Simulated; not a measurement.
Input:

Input:
```yaml
crystal:
  lattice:
    - [2.2611866218, -8.412176232, 0.0]
    - [2.2611866218, 8.412176232, 0.0]
    - [0.0, 0.0, 4.4955498937]
  atoms:
    - { symbol: Y, position: [0.0970880398, 0.9029119602, 0.25] }
    - { symbol: Y, position: [0.9029119602, 0.0970880398, 0.75] }
    - { symbol: Pb, position: [0.5659335989, 0.4340664011, 0.75] }
    - { symbol: Pb, position: [0.4340664011, 0.5659335989, 0.25] }
    - { symbol: Pb, position: [0.2519160765, 0.7480839235, 0.75] }
    - { symbol: Pb, position: [0.7480839235, 0.2519160765, 0.25] }
kpoints:
  mp_grid: { grid: [9, 9, 9] }
hamiltonian:
  xc: r2scan
  pseudopotentials: { kind: paw }
scf:
  occupations: { method: gaussian, width: 0.1 }
relax:
  f_tol: 0.01
  max_steps: 60
  cell: { stress_tol: 0.008 }
output: { eigenvalues: true }
```

Output (shortened):

```
Pseudopotential: Y, paw, valence charge 11
Pseudopotential: Pb, paw, valence charge 14
Functional definition: r2SCAN
Crystal: 6 atoms, lattice volume = 171.024 Å³
Basis set: ecut = 500 eV, 4347 PW (Γ), exchange–correlation on 256×256×144 points (64 copies of the dense FFT grid, shifted against one another)
Bands: 47, of which v1, the nominal top of the filled ones, is band 39 counted from 1 (38 counted from 0)
Symmetry: 8 space group operations
Space group: Cmcm (ITA 63), of the structure as read, at distance tolerance 5.6e-5 Å
k-points: 125 of 729
SCF 1 converged in 8 iterations: F = -55405.993560 eV  dr2 = 5.53e-9
relax step   1: F+E_penalty+E_count = -55405.99355974 eV  Δ(F+E_penalty+E_count) = +0.000e0 eV  max|allowed force component| = 2.608e-2 eV/Å  Δτ_max = 0.0000 Å  P = +0.007 GPa  Ω = 171.024 Å³  (8 SCF iters, dr2 threshold 1.00e-7 eV, accepted)
Crystal: 6 atoms, lattice volume = 171.042 Å³
SCF 2 converged in 6 iterations: F = -55405.994170 eV  dr2 = 8.77e-8
relax step   2: F+E_penalty+E_count = -55405.99416994 eV  Δ(F+E_penalty+E_count) = -6.102e-4 eV  max|allowed force component| = 1.914e-2 eV/Å  Δτ_max = 0.0066 Å  P = +0.039 GPa  Ω = 171.042 Å³  energy of the carried Pulay correction = -1.255e-6 eV  (6 SCF …
Crystal: 6 atoms, lattice volume = 171.174 Å³
SCF 3 converged in 6 iterations: F = -55405.994248 eV  dr2 = 1.58e-8
relax step   3: F+E_penalty+E_count = -55405.99424756 eV  Δ(F+E_penalty+E_count) = -7.762e-5 eV  max|allowed force component| = 3.003e-3 eV/Å  Δτ_max = 0.0036 Å  P = -0.007 GPa  Ω = 171.174 Å³  energy of the carried Pulay correction = -1.044e-5 eV  (6 SCF …
Crystal: 6 atoms, lattice volume = 171.162 Å³
SCF 4 converged in 7 iterations: F = -55405.994251 eV  dr2 = 5.13e-11
relax step   4: F+E_penalty+E_count = -55405.99425130 eV  Δ(F+E_penalty+E_count) = -3.741e-6 eV  max|allowed force component| = 3.064e-4 eV/Å  Δτ_max = 0.0006 Å  P = -0.001 GPa  Ω = 171.162 Å³  energy of the carried Pulay correction = -9.583e-6 eV  (7 SCF …
Crystal: 6 atoms, lattice volume = 171.162 Å³
SCF 5 converged in 5 iterations: F = -55405.994257 eV  dr2 = 1.08e-12
relax step   5: F+E_penalty+E_count = -55405.99425731 eV  Δ(F+E_penalty+E_count) = -6.007e-6 eV  max|allowed force component| = 3.049e-4 eV/Å  Δτ_max = 0.0000 Å  P = -0.001 GPa  Ω = 171.162 Å³  stress off target by 1.45e-3 GPa  SCF on the basis re-selected at …
SCF converged after 5 iterations
Stability not checked: this state was not tested for a lower state beside it, because too few of the mixer's solves of this state at the end of the SCF gave a …
Free energy (F): -55405.994257 eV
Harris-Foulkes:  -55405.994257 eV  (|F-HF|=2.91e-11)
Internal energy: -55405.981690 eV  (E = F + TS)
E sigma→0 (E₀):  -55405.987973 eV
Entropy (-TS):   -0.012568 eV (-2.095 meV/atom)
Fermi energy:    11.379552 eV
--- Per-component energies (eV) ---
  E_band       = -362.103082
  E_kinetic    = 1772.607529
  E_local      = -5171.475999  (includes V_loc(G=0)·N_el)
  E_nonlocal   = 1500.693937
  E_hartree    = 1993.811111
  E_xc         = -1166.890324
  E_vxc        = -1023.631733  (∫ρ·V_xc dr)
  E_paw        = -47431.291556  (= ΣΔE_a)
  E_vpaw       = -1495.245568  (= ΣTr[D̂ρ^β])
  E_aug_tail   = 0.000084  (compensation charges beyond the density's cutoff)
  E_vtau       = 67.326437  (kinetic-family band-sum trace: ∫τ·v_τ [+ j·A + Jᵃ·Aᵃ] dr)
  E_ewald      = -6906.990573
  E_core_change = 3.554103  (= ΣΔE_core)
  E_smearing   = -0.012568  (= −TS)
  E_closure    = 0.000000  (closes the sum)
  Σ components = -55405.994257   (vs F -55405.994257, Δ=0.00e0)
--- Forces (eV/Å), atoms counted from 1 ---
  atom   1  Y      0.00000000    -0.00002556     0.00000000
  atom   2  Y      0.00000000     0.00002556     0.00000000
  atom   3  Pb     0.00000000    -0.00030489     0.00000000
  atom   4  Pb     0.00000000     0.00030489     0.00000000
  atom   5  Pb     0.00000000     0.00008169     0.00000000
  atom   6  Pb     0.00000000    -0.00008169     0.00000000
  max |Σ_I F_I| component: 0.0 eV/Å
--- Stress (GPa, compression-positive) ---
       -0.001361       0.000000       0.000000
        0.000000       0.001081       0.000000
        0.000000       0.000000      -0.001451
  P = ⅓ Tr σ = -0.0006 GPa (-0.006 kbar)
--- Band table (eV; the first three rows and the last of 125) ---
  k-point 0: bands = ["-33.2436", "-33.2374", "-12.6185", "-12.5803", "-12.5704", "-12.5676", "-12.5424", "-12.5387", "-6.3775", "-6.1559", "-6.0550", "-6.0367", "-5.9778", "-5.9602", "-5.9460", "-5.8552", "-5.8451", "-5.7944", "-5.7592", "-5.7418", …
  k-point 1: bands = ["-33.2432", "-33.2375", "-12.6177", "-12.5806", "-12.5774", "-12.5688", "-12.5466", "-12.5380", "-6.3535", "-6.1405", "-6.0472", "-6.0241", "-5.9716", "-5.9575", "-5.9352", "-5.8504", "-5.8418", "-5.8007", "-5.7658", "-5.7508", …
  k-point 2: bands = ["-33.2423", "-33.2376", "-12.6167", "-12.5933", "-12.5814", "-12.5718", "-12.5555", "-12.5389", "-6.2836", "-6.0971", "-6.0239", "-5.9897", "-5.9536", "-5.9487", "-5.9059", "-5.8395", "-5.8362", "-5.8100", "-5.7839", "-5.7744", …
  k-point 124: bands = ["-33.2398", "-33.2387", "-12.6235", "-12.6218", "-12.5811", "-12.5792", "-12.5557", "-12.5496", "-6.0331", "-5.9543", "-5.9490", "-5.9076", "-5.8979", "-5.8862", "-5.8844", "-5.8740", "-5.8512", "-5.8499", "-5.8451", "-5.8164", …
--- Relaxed structure (4 steps of the walk, 4 accepted, 1 SCFs on fresh bases) ---
  F+E_penalty+E_count = -55405.99425731 eV   max|allowed force component| = 3.049e-4 eV/Å   (the final SCF, on the basis selected at the relaxed cell)
  cell:  # Å, volume = 171.1616 Å³
    - [2.2590863887024293, -8.442993082333269, 0.0]
    - [2.2590863887024293, 8.442993082333269, 0.0]
    - [0.0, 0.0, 4.486907125701103]
  atoms:
    - { symbol: Y, position: [0.09693466801381223, 0.9030653319861877, 0.24999999999999994] }
    - { symbol: Y, position: [0.9030653319861877, 0.09693466801381223, 0.7499999999999998] }
    - { symbol: Pb, position: [0.5657756903508488, 0.434224309649151, 0.7499999999999998] }
    - { symbol: Pb, position: [0.434224309649151, 0.5657756903508488, 0.24999999999999994] }
    - { symbol: Pb, position: [0.25181603654255746, 0.7481839634574424, 0.7499999999999998] }
    - { symbol: Pb, position: [0.7481839634574424, 0.25181603654255746, 0.24999999999999994] }
```

Cost: roughly 9 core-minutes on shared cores.

The first step of the workflow began from a Materials Project structure, measured or hypothetical; the Crystallography Open Database files this formula in space group No. 63, but the cells were not matched. Its standing as an ambient phase is unchecked. Symmetry was held in the r²SCAN relaxation; its stability against distortions is not shown here. The run is not spin-polarised. Scalar-relativistic: spin–orbit coupling is off unless named, which matters more the heavier the elements.

Potentials: the later of the program's two PAW sets.

The program is a plane-wave DFT code.
